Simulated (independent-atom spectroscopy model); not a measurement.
# Angle-resolved photoemission from 0.62 nm C on MgO

Model calculation of the angle-resolved photoelectron peak ratio of a uniform film on a substrate, with effective attenuation lengths from TPP-2M inelastic mean free paths (nominal band gaps) corrected for elastic scattering by the single-scattering albedo, Dirac-Hartree-Slater cross sections, magic-angle geometry in the dipole approximation. Angles are from the surface normal. Film C (2.07 g/cm³) on MgO (3.58 g/cm³), photon energy 9251.7 eV, peaks C 1s (film) and Mg 1s (substrate).

Attenuation lengths: 16.0 nm for the film peak in the film, 14.5 nm for the substrate peak in the film and 12.8 nm in the substrate.

The ratio is R = R∞·[1 − exp(−d/(L_f cos θ))]/exp(−d/(L_s cos θ)), with L_f and L_s the first two lengths and R∞ = 0.1259 the ratio of the bulk signals, which holds the third.

```
emission angle (°)  film/substrate ratio
                 0               0.00498
                10               0.00506
                20               0.00531
                30               0.00577
                40               0.00655
                45               0.00711
                50               0.00785
                55               0.00884
```
